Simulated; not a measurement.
Input:

Input:
```yaml
crystal:
  lattice:
    - [-2.4377857786, 3.9057428417, 1.607663199]
    - [2.4377857786, -3.9057428417, 1.607663199]
    - [2.4377857786, 3.9057428417, -1.607663199]
  atoms:
    - { symbol: C, position: [0.41155388, 0.0, 0.91155388] }
    - { symbol: C, position: [0.58844612, 0.5, 0.58844612] }
    - { symbol: C, position: [0.58844612, 0.0, 0.08844612] }
    - { symbol: C, position: [0.41155388, 0.5, 0.41155388] }
    - { symbol: C, position: [0.4488067631, 0.8756325595, 0.5731742036] }
    - { symbol: C, position: [0.8024583558, 0.8756325595, 0.9268257964] }
    - { symbol: C, position: [0.5511932369, 0.1243674405, 0.4268257964] }
    - { symbol: C, position: [0.1975416442, 0.1243674405, 0.0731742036] }
kpoints:
  mp_grid: { grid: [6, 6, 6] }
hamiltonian:
  xc: hse06
  pseudopotentials: { paw: { folder: ./paw }, kind: paw }
scf:
  n_extra_bands: 8
  occupations: { method: gaussian, width: 0.02 }
output:
  eigenvalues: true
  eigenstates:
    e_range: [-9.0, 8.0]
    kpoints:
      - [0.0, 0.0, 0.0]  # GAMMA
      - [0.5, -0.5, 0.5]  # X
      - [0.5, 0.0, 0.0]  # S
      - [0.0, 0.5, 0.0]  # R
      - [0.0, 0.0, 0.5]  # T
      - [0.25, 0.25, 0.25]  # W
      - [-0.3473921147, 0.3473921147, 0.3473921147]  # SIGMA_0
      - [0.3473921147, -0.3473921147, 0.6526078853]  # F_0
      - [0.2923567723, 0.2923567723, -0.2923567723]  # LAMBDA_0
      - [0.7076432277, -0.2923567723, 0.2923567723]  # G_0
```

Output (shortened):

```
Pseudopotential: C, paw, valence charge 4
Functional definition: HSE06
Crystal: 8 atoms, lattice volume = 61.229 Å³
Basis set: ecut = 420 eV, 1193 PW (Γ)
Bands: 24, of which v1, the nominal top of the filled ones, is band 16 counted from 1 (15 counted from 0)
Symmetry: 8 space group operations
Space group: Imma (ITA 74), of the structure as read, at distance tolerance 3.9e-5 Å
k-points: 46 of 216
SCF iter   1: F=—  HF=-2008.026350 eV  |F-HF|=—  |Δ(HF+E_count)|=         —  Δρ=1.34e-1  dr2=9.09e0  ethr=1.00e-1  ⟨swp⟩=4.5  Hψ=3881  notcnv=0
preconditioner: auto → none
SCF iter   2: F=—  HF=-2004.605933 eV  |F-HF|=—  |Δ(HF+E_count)|=    3.42e0  Δρ=5.26e-2  dr2=1.12e0  ethr=2.84e-2  ⟨swp⟩=3.8  Hψ=2420  notcnv=0  defer=11
iter 3 solved again at ethr=2.29e-5 eV; its pass at ethr=3.51e-3 eV (dr2=7.34e-3 eV) is discarded
SCF iter   3: F=—  HF=-2004.269720 eV  |F-HF|=—  |Δ(HF+E_count)|=   3.36e-1  Δρ=5.58e-3  dr2=7.39e-3  ethr=2.29e-5  ⟨swp⟩=5.6  Hψ=6235  notcnv=0  defer=28
SCF iter   4: F=—  HF=-2004.272857 eV  |F-HF|=—  |Δ(HF+E_count)|=   3.14e-3  Δρ=8.76e-4  dr2=2.68e-4  ethr=2.29e-5  ⟨swp⟩=3.9  Hψ=2566  notcnv=0  defer=10
SCF iter   5: F=—  HF=-2004.272907 eV  |F-HF|=—  |Δ(HF+E_count)|=   5.04e-5  Δρ=1.30e-4  dr2=7.96e-6  ethr=8.39e-7  ⟨swp⟩=3.2  Hψ=2398  notcnv=0  defer=8
SCF iter   6: F=-2004.272907 eV  HF=-2004.272909 eV  |F-HF|=1.80e-6  |Δ(HF+E_count)|=   1.67e-6  Δρ=5.31e-5  dr2=2.21e-6  ethr=2.49e-8  ⟨swp⟩=3.1  Hψ=2584  notcnv=0  defer=5
SCF 1 stopped early in 6 iterations: F = -2004.272907 eV  dr2 = 2.21e-6
Crystal: 8 atoms, lattice volume = 61.229 Å³
Exchange kernel: α = 0.2500, screened, ω = 0.2079 Å⁻¹, Wigner–Seitz truncation, v(0) = 1046.1444 eV·Å³, q-mesh 6×6×6, nearest image of the exchange supercell L …
Frozen-core exchange: fock
SCF iter   1: F=—  HF=-2004.100093 eV  |F-HF|=—  |Δ(HF+E_count)|=         —  Δρ=9.12e-3  dr2=2.76e-2  ethr=6.92e-8  ⟨swp⟩=11.3  Hψ=7472  notcnv=0
preconditioner: auto → none
SCF iter   2: F=—  HF=-2004.087738 eV  |F-HF|=—  |Δ(HF+E_count)|=   1.24e-2  Δρ=2.53e-3  dr2=2.43e-3  ethr=6.92e-8  ⟨swp⟩=5.0  Hψ=4682  notcnv=0
SCF iter   3: F=—  HF=-2004.097175 eV  |F-HF|=—  |Δ(HF+E_count)|=   9.44e-3  Δρ=9.75e-4  dr2=4.55e-4  ethr=6.92e-8  ⟨swp⟩=5.0  Hψ=4331  notcnv=0
SCF iter   4: F=—  HF=-2004.097055 eV  |F-HF|=—  |Δ(HF+E_count)|=   1.21e-4  Δρ=2.08e-4  dr2=4.09e-5  ethr=6.92e-8  ⟨swp⟩=4.0  Hψ=3084  notcnv=0
SCF iter   5: F=-2004.097202 eV  HF=-2004.097207 eV  |F-HF|=4.61e-6  |Δ(HF+E_count)|=   1.52e-4  Δρ=1.60e-4  dr2=1.02e-5  ethr=6.92e-8  ⟨swp⟩=3.9  Hψ=2810  notcnv=0  defer=2
SCF 2 stopped early in 5 iterations: F = -2004.097202 eV  dr2 = 1.02e-5
hybrid outer 1: dexx = +1.159e-2 eV, tail = 5.66e-5 eV
Crystal: 8 atoms, lattice volume = 61.229 Å³
Exchange kernel: α = 0.2500, screened, ω = 0.2079 Å⁻¹, Wigner–Seitz truncation, v(0) = 1046.1444 eV·Å³, q-mesh 6×6×6, nearest image of the exchange supercell L …
Frozen-core exchange: fock
SCF iter   1: F=—  HF=-2004.097369 eV  |F-HF|=—  |Δ(HF+E_count)|=         —  Δρ=8.49e-5  dr2=3.46e-6  ethr=8.85e-7  ⟨swp⟩=5.4  Hψ=2837  notcnv=0
preconditioner: auto → none
iter 2 solved again at ethr=1.15e-10 eV; its pass at ethr=7.83e-9 eV (dr2=3.68e-8 eV) is discarded
SCF iter   2: F=—  HF=-2004.097368 eV  |F-HF|=—  |Δ(HF+E_count)|=   2.58e-7  Δρ=1.51e-5  dr2=1.12e-7  ethr=1.15e-10  ⟨swp⟩=3.2  Hψ=4984  notcnv=0  defer=1
SCF iter   3: F=-2004.097369 eV  HF=-2004.097369 eV  |F-HF|=3.55e-8  |Δ(HF+E_count)|=   5.08e-7  Δρ=8.70e-6  dr2=4.85e-8  ethr=1.13e-10  ⟨swp⟩=4.8  Hψ=3348  notcnv=0  defer=12
SCF 3 converged in 3 iterations: F = -2004.097369 eV  dr2 = 4.85e-8
hybrid outer 2: dexx = +7.229e-7 eV, tail = 1.12e-7 eV, Δε = 2.39e-3 eV (about 1.35e-4 eV left of the loop's levels)
NSCF: frozen V_eff on 10 k-points
hybrid SCF converged: 2 outer / 8 inner (+6 warm-up), last move |dexx| = 7.23e-7 eV, tail = 1.12e-7 eV
Stability not checked (fock_operator)
Free energy (F): -2004.097369 eV
Frozen-core exchange: fock
Harris-Foulkes:  -2004.097369 eV  (|F-HF|=3.55e-8)
Internal energy: -2004.097369 eV  (E = F + TS)
E sigma→0 (E₀):  -2004.097369 eV
Fermi energy:    8.572923 eV
--- Per-component energies (eV) ---
  E_band       = -54.984418
  E_kinetic    = 706.096510
  E_local      = -871.487995  (includes V_loc(G=0)·N_el)
  E_nonlocal   = 183.836303
  E_hartree    = 247.699977
  E_xc         = -304.342865
  E_vxc        = -371.263044  (∫ρ·V_xc dr)
  E_exx        = -71.411724  (= α·E_x^exact, valence–valence)
  E_paw        = -799.297686  (= ΣΔE_a)
  E_vpaw       = -54.745255  (= ΣTr[D̂ρ^β])
  E_aug_tail   = 0.000134  (compensation charges beyond the density's cutoff)
  E_ewald      = -1095.052277
  E_core_change = -0.137746  (= ΣΔE_core)
  E_smearing   =  0.000000  (= −TS)
  E_closure    =  0.000000  (closes the sum)
  Σ components = -2004.097369   (vs F -2004.097369, Δ=0.00e0)
  [band-id]    e_kinetic+e_local+e_nonlocal+2·e_hartree+e_vxc+2·e_exx+e_vpaw+e_augmentation_tail = -54.986841   (vs E_band -54.984418, Δ=-2.42e-3)
--- Band table (eV; the first three rows and the last of 46) ---
  k-point 0: bands = ["-13.6839", "-8.1284", "-7.7146", "-7.1963", "-6.4465", "-6.2396", "-5.8679", "0.5137", "0.6796", "1.6396", "2.9086", "3.0850", "5.0837", "5.5928", "7.0009", "7.0141", "9.2043", "10.8170", "14.3126", "15.3811", "16.9925", "17.4629", "18.1661", "18.4870"]
  k-point 1: bands = ["-13.4944", "-9.1794", "-8.1807", "-7.7293", "-5.6349", "-5.4578", "-4.6489", "0.0853", "0.5234", "1.4323", "2.7688", "3.1649", "4.3834", "5.8272", "6.7123", "6.9820", "9.2834", "10.9474", "13.8756", "15.6945", "17.4426", "18.0837", "18.1349", "18.3890"]
  k-point 2: bands = ["-12.9289", "-10.7246", "-8.4867", "-8.2805", "-4.5694", "-4.2742", "-2.4339", "-0.8382", "-0.3051", "1.4889", "1.7267", "3.0708", "3.8376", "5.7118", "6.3243", "6.8604", "9.6572", "11.1348", "13.4828", "16.5131", "16.5418", "18.1455", "18.3625", "18.7093"]
  k-point 45: bands = ["-11.9297", "-11.7645", "-9.2010", "-8.7345", "-3.1337", "-2.6395", "-2.1059", "-1.2561", "-0.2549", "-0.2393", "2.1876", "2.4435", "3.0351", "5.7075", "5.8374", "7.4100", "10.6737", "13.1319", "13.3426", "13.7892", "16.3667", …
```

Cost: around 3 core-minutes (rough) on shared cores.

The start of the workflow was typed in or built on a structure type; neither database checked (COD, Materials Project) lists it. It is not the phase usual at ambient conditions (space group No. 194, 227). Symmetry was held in the PBEsol relaxation; of distortions, only those at the zone centre were tested.

Potentials: the earlier of the program's two PAW sets. The files were generated under PBE; for other functionals the program regenerates the frozen cores, and for LDA and PBEsol the local potential too.

The program is a plane-wave DFT code.
